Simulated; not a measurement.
## A decomposition energy, worked out: Mg2B3

Level of theory: DFT PBE, scalar-relativistic, plane waves, PAW. All cells share a 420 eV cutoff and Γ-centred k meshes spaced at most about 0.3 Å⁻¹ (about 0.25 or finer for metals, 2π included). No spin polarisation.

Energies over the elements count from the elements' standard structures at the same level, with no fitted energy shifts.

These are static total energies at zero pressure.

A trial structure of Mg2B3 (reached from: Bi2Se3 type (R-3m); relaxed: space group R-3m (No. 166), a = 3.053 Å, c = 21.135 Å) has a formation energy of 0.330 eV/atom. It holds B–B nets (shortest 1.76 Å). At its composition the lowest mixture among the elements and 3 reference phases computed alike (others may be missing) consists of these:

```
        phase             source  ΔE_f (eV/atom)
   Mg (solid)            element          -0.002
MgB2 (P6/mmm)  Materials Project          -0.131
```

The lowest database cell of Mg (-0.002) lies slightly below the reference, hence the non-zero entry.

Q: Write the balanced decomposition and find its energy per atom, per formula unit and per mole of formula units.

A: Balancing Mg and B gives 2 Mg2B3 → Mg + 3 MgB2. The left side holds 10 atoms, and the products take 1/10 (Mg) and 9/10 (MgB2) of them. The mixture therefore lies at 1/10 × (-0.002) + 9/10 × (-0.131) = -0.118 eV/atom. The reaction energy is -0.118 − (0.330) = -0.448 eV/atom. Times 5 atoms that is -2.240 eV per Mg2B3, and times 96.485 it is -216 kJ per mole of Mg2B3. Decomposition is downhill, so the trial structure is unstable against this mixture.
